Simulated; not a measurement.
# Calculated ¹⁷O NMR of the central transition for CaVAgO4

Cell: a diffraction structure from the COD, its atoms then relaxed with PBE in this cell.

Space group Pnma (No. 62); a = 7.0325, b = 5.8668, c = 9.3856 Å.

```csv
site,Wyckoff,site symmetry,x,y,z
Ca,4c,.m.,0.9982,0.2500,0.7327
V,4c,.m.,0.2413,0.2500,0.3965
Ag,4c,.m.,0.2128,0.2500,0.0630
O13,4c,.m.,0.5283,0.2500,0.0180
O17,8d,1,0.2421,0.5075,0.7894
O25,4c,.m.,0.4175,0.2500,0.5228
```

One atom of each set is listed.

The numbers come from a DFT calculation (r2SCAN, plane waves and PAW, scalar-relativistic, 500 eV cutoff, Γ-centred 3×4×3 k-points, Fermi–Dirac smearing 0.02 eV).

¹⁷O has I = 5/2 and Q = -25.58 mb (Pyykkö 2018); at 16.4 T its Larmor frequency is ν₀ = 94.7 MHz. Only the quadrupole interaction is simulated: positions count from each site's isotropic chemical shift, and J coupling is left out, as are shift anisotropy and dipolar coupling, which fast spinning averages.

Task: Give C_Q, η, the quadrupolar product P_Q = |C_Q|(1 + η²/3)^½, the second-order isotropic shift and the breadth of the pattern (fast magic-angle spinning) for each O site.

Result: 

| site | first shell | C_Q (MHz) | η | P_Q (MHz) | δ_QIS (ppm) | breadth (kHz) |
| --- | --- | --- | --- | --- | --- | --- |
| O13 | 1 V at 1.70 Å; also 1 Ag at 2.26 Å, 1 Ca at 2.36 Å | -2.10 | 0.31 | 2.14 | -3.05 | 0.664 |
| O17 | 1 V at 1.75 Å; also 2 Ca at 2.35–2.36 Å, 2 Ag at 2.58–2.99 Å | 1.31 | 0.41 | 1.35 | -1.21 | 0.266 |
| O25 | 1 V at 1.71 Å, 1 Ag at 2.23 Å; also 1 Ca at 2.36 Å | -1.68 | 0.52 | 1.75 | -2.05 | 0.451 |

δ_QIS = −(ν_Q²/30ν₀²)[I(I+1) − 3/4](1 + η²/3) × 10⁶ ppm with ν_Q = 3|C_Q|/[2I(2I−1)]; it falls as 1/B₀² in ppm, and the breadth as 1/B₀ in kHz.

The largest force is 0.4 eV/Å, so the atoms aren't at the calculated equilibrium and relaxing them would move these values. Without spin–orbit coupling (the program notes it for Ag) the gradients can shift by some per cent, and by up to a factor of two, as the program warns.

The run took 2.4 min of wall time (2.4 min of CPU time) and 1.8 GiB at its peak, on 1 thread of Arm Neoverse V2 (aarch64; 8 cores open to the job, memory cap 3.0 GiB, no GPU), a shared host with a load of 0.4 a core.
